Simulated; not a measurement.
The relaxed structure here is a generated cell of Al: the first start was made by placing the elements on the sites of a structure type, and the end was not matched to a known phase here, so it may be hypothetical. Known forms of Al include space group No. 225.

The end point of a relaxation of Al. Level of theory: PBEsol (plane waves to 420 eV, PAW, scalar-relativistic).

```xyz
2
Lattice="-2.6303 2.6303 1.3571 2.6303 -2.6303 1.3571 2.6303 2.6303 -1.3571" Properties=species:S:1:pos:R:3 pbc="T T T"
Al     0.0000     2.6303     0.6786
Al     0.0000     0.0000     0.0000
```

Question: Find the space group and the Wyckoff positions (tolerance 0.01 Å).

Answer: Space group I4₁/amd, origin choice 1 (No. 141); a = b = 5.261 Å, c = 2.714 Å, α = β = γ = 90.00°

```
atom  site  symmetry       x       y       z
----  ----  --------  ------  ------  ------
Al      4a      -4m2  0.0000  0.0000  0.0000
```

This is the AFLOW prototype A_tI4_141_a (A5, as in Sn).

Question: Give the shortest distances between elements (the closest pairs, up to four, under 3.6 Å).

Answer: Al–Al 2.71 Å.

* **Volume per atom**: 18.78 Å³
* **Density**: 2.39 g/cm³
* **Band gap**: no gap (metallic)
* **Density of states at the Fermi level**: about 0.50 states/eV/atom (0.05 eV Fermi–Dirac broadening, 19×19×19 k-mesh)

No spin polarisation in the result.

The run could not lose the symmetry of its start: the end is stationary, and may be a saddle point rather than a minimum.

All atoms sit on sites fixed by symmetry, so only the cell could relax.
